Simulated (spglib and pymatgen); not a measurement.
Film: SrHfO3, I4/mcm (No. 140), a = b = 5.7280 Å, c = 8.2659 Å, α = β = γ = 90.00°.

Substrate: ZnO, P6₃mc (No. 186), a = b = 3.2373 Å, c = 5.2221 Å, α = β = 90.00°, γ = 120.00°; face (001).

### Question
How well do low-index faces of SrHfO3 match ZnO (001)? Give a small common cell within about 3 % in length and 1 % in angle.

### Answer
Several could match; the one computed here: lattice matching after Zur and McGill, cells up to 250 Å², about 3 % in length and 1 % in angle, strain as put on the film; geometry alone, chemistry at the interface ignored.

```json
[
 {"film face": "(001)", "film meshes": "4", "substrate meshes": "14", "area (Å²)": "127.1", "side 1 (Å)": "5.61", "side 2 (Å)": "22.66", "angle (°)": "90.0", "strain 1 (%)": "-2.1", "strain 2 (%)": "-1.1"},
 {"film face": "(100)", "film meshes": "2", "substrate meshes": "10", "area (Å²)": "90.8", "side 1 (Å)": "5.61", "side 2 (Å)": "16.19", "angle (°)": "90.0", "strain 1 (%)": "-2.1", "strain 2 (%)": "-2.1"},
 {"film face": "(110)", "film meshes": "none", "substrate meshes": "–", "area (Å²)": "–", "side 1 (Å)": "–", "side 2 (Å)": "–", "angle (°)": "–", "strain 1 (%)": "–", "strain 2 (%)": "–"},
 {"film face": "(101)", "film meshes": "4", "substrate meshes": "13", "area (Å²)": "118.0", "side 1 (Å)": "11.67", "side 2 (Å)": "11.67", "angle (°)": "60.0", "strain 1 (%)": "+1.9", "strain 2 (%)": "+0.9"}
]
```

ZnO: Structure: Materials Project mp-2133, relaxed with DFT.

The structure is the DFT-relaxed one (GGA, GGA+U or r2SCAN) of Materials Project entry mp-3721. Analysis: spglib and pymatgen, 0.01 Å.
